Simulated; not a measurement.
MgZn3O4 in space group P6_3mc (No. 186; Mg on 2b, O on 2b, Zn on 6c, O on 6c) under volume change, the unnamed program at the PBE level (PAW), shape and atoms relaxed at each volume.

```json
[
 {"V (Å³/atom)": "11.187", "E − E(relaxed) (meV/atom)": "46.0", "P (GPa)": "14.47", "gap on the k-mesh (eV)": "1.61"},
 {"V (Å³/atom)": "11.556", "E − E(relaxed) (meV/atom)": "(withheld)", "P (GPa)": "(withheld)", "gap on the k-mesh (eV)": "(withheld)"},
 {"V (Å³/atom)": "11.924", "E − E(relaxed) (meV/atom)": "4.5", "P (GPa)": "4.07", "gap on the k-mesh (eV)": "1.46"},
 {"V (Å³/atom)": "12.293", "E − E(relaxed) (meV/atom)": "0.0", "P (GPa)": "0.00", "gap on the k-mesh (eV)": "1.39"},
 {"V (Å³/atom)": "12.662", "E − E(relaxed) (meV/atom)": "(withheld)", "P (GPa)": "(withheld)", "gap on the k-mesh (eV)": "(withheld)"},
 {"V (Å³/atom)": "13.031", "E − E(relaxed) (meV/atom)": "15.6", "P (GPa)": "-6.43", "gap on the k-mesh (eV)": "1.26"},
 {"V (Å³/atom)": "13.400", "E − E(relaxed) (meV/atom)": "33.4", "P (GPa)": "-8.96", "gap on the k-mesh (eV)": "1.19"}
]
```

Question: What belongs in the gaps?

Answer: 
- 12.662, E − E(relaxed) (meV/atom): 4.1
- 12.662, P (GPa): -3.47
- 12.662, gap on the k-mesh (eV): 1.32
- 11.556, E − E(relaxed) (meV/atom): 19.3
- 11.556, P (GPa): 8.86
- 11.556, gap on the k-mesh (eV): 1.53

Question: What does a third-order Birch–Murnaghan fit give for V₀, B₀ and B′?

Answer: V₀ = 12.29 Å³/atom, B₀ = 125 GPa, B′ = 4.3.

Question: How does the gap respond to pressure near equilibrium?

Answer: dE_g/d ln V ≈ -2.3 eV, so dE_g/dP = −(dE_g/d ln V)/B₀ ≈ 18 meV/GPa (for the gap sampled on this mesh).

The start of the workflow was typed in or built on a structure type; neither database checked (COD, Materials Project) lists it. Its standing as an ambient phase is unchecked. The PBE relaxation kept the symmetry of its start; its stability against distortions is not shown here.

Potentials: the earlier of the program's two PAW sets.
